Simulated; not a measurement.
CsGdS2:
```
CELL_PARAMETERS angstrom
      2.06711     1.19345     8.06770
     -2.06711     1.19345     8.06770
      0.00000    -2.38689     8.06770
ATOMIC_POSITIONS crystal
  Cs 0.00000 0.00000 0.00000
  Gd 0.50000 0.50000 0.50000
  S  0.22763 0.22763 0.22763
  S  0.77237 0.77237 0.77237
```
Starting moments (μB, in the order of the atoms Cs Gd S S): 0.0 7.1 0.0 0.0.

Relaxed with r²SCAN. Special points in fractions of this cell's reciprocal vectors: Γ (0.000, 0.000, 0.000); T (0.500, 0.500, 0.500); H2 (0.819, 0.181, 0.500); H0 (0.500, -0.181, 0.181); L (0.500, 0.000, 0.000); S0 (0.341, -0.341, 0.000); S2 (0.659, 0.000, 0.341); F (0.500, 0.000, 0.500).

Problem. List the band energies nearest the valence-band maximum at these points for DFT-r²SCAN with PAW potentials.

Solution. In eV from the valence-band maximum; about four levels below and three above (degenerate sets whole), none deeper than 8.9 eV; points with the same levels are listed once.

```csv
k,below,above
Γ ↑,-1.82 -1.82 -0.11 0.00 0.00,3.34 3.54 3.54
T ↑,-1.79 -1.79 -0.75 -0.08 -0.08,3.59 3.59 3.81
H2 ↑,-1.92 -1.28 -1.25 -1.02,3.68 4.51 4.66
L ↑,-1.52 -1.24 -1.02 -0.78,2.79 3.72 5.08
S0 ↑,-1.91 -1.28 -1.27 -1.00,3.69 4.54 4.64
F ↑,-1.67 -1.62 -0.64 -0.55,2.25 4.63 5.10
Γ ↓,-1.67 -1.67 -0.42 -0.29 -0.29,3.03 3.15 3.15
T ↓,-1.63 -1.63 -1.04 -0.37 -0.37,2.97 3.14 3.14
H2 ↓,-1.76 -1.25 -1.22 -0.97,3.05 3.07 3.08
L ↓,-1.39 -1.14 -1.13 -0.86,3.01 3.09 3.09
S0 ↓,-1.76 -1.25 -1.24 -0.95,3.05 3.07 3.08
F ↓,-1.53 -1.50 -0.73 -0.67,2.60 3.07 3.09
```

Space group R-3m. The workflow started from an entry of the Crystallography Open Database (COD, 293 K), which files this formula under 2 space groups. Whether it is the stable phase at ambient conditions was not checked. The r²SCAN relaxation kept the symmetry of its start; whether a distortion lowers the energy is not shown. The final state is ferromagnetic, the only order run, not a proven ground state. The cell computed holds one magnetic atom, so no antiferromagnetic order was within reach. The cell's moment is 7 μB: the 4f shell of Gd³⁺ is half filled, with one electron in each orbital, so this spin state leaves no other 4f occupation to try. No Hubbard U is applied. Scalar-relativistic: spin–orbit coupling is off unless named, which matters more the heavier the elements.

Potentials: the later of the program's two PAW sets.
